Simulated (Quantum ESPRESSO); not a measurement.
Field gradients of NbN from the PAW reconstruction of the field gradient on a scalar-relativistic PBE ground state (a modified build of Quantum ESPRESSO, JTH datasets). The input of pw.x:

```
&CONTROL
  calculation = 'scf'
  prefix = 'x'
  pseudo_dir = './pseudo'
  outdir = './out'
  tprnfor = .true.
/
&SYSTEM
  ibrav = 0
  nat = 2
  ntyp = 2
  ecutwfc = 50
  ecutrho = 200
  occupations = 'smearing'
  smearing = 'fd'
  degauss = 0.006
  nbnd = 16
/
&ELECTRONS
  mixing_beta = 0.4
  electron_maxstep = 150
  conv_thr = 1e-10
/
ATOMIC_SPECIES
Nb 92.906 Nb.GGA_PBE-JTH.UPF
N 14.007 N.GGA_PBE-JTH.UPF
CELL_PARAMETERS angstrom
    2.972050086032     0.000000000000     0.000000000000
   -1.486025043016     2.573870875823     0.000000000000
    0.000000000000     0.000000000000     2.899670000000
ATOMIC_POSITIONS crystal
Nb     0.666667000000     0.333333000000     0.500000000000
N      0.333333666667     0.666666333333     0.000000000000
K_POINTS automatic
15 15 14 0 0 0
```
Geometry: a computed entry of the Materials Project; it was not checked against measured cells. It is NbN in P-6m2; whether this form has been observed was not checked. Stability against distortions was not tested. The run has no spin polarisation.

Vzz is the sum of three terms, each taken along its main axis: the smooth valence density, the ions (nucleus and frozen core) with the augmentation charges of all other spheres, and the all-electron minus smooth density in the atom's own sphere. The split hangs on the datasets.  Cores are frozen. Nb had no test against all-electron runs. The run is metallic or nearly gapless at this level (smeared occupations), so gradients converge slowly with the k-mesh.

```
site         smooth valence density  ions and other spheres  own sphere  Vzz (a.u.)
-----------  ----------------------  ----------------------  ----------  ----------
Nb (atom 1)                  -0.039                   0.030  (withheld)  (withheld)
```

**Question.** Fill in the missing entries.

**Answer.** 
- Nb (atom 1), own sphere: 0.060
- Nb (atom 1), Vzz (a.u.): 0.051
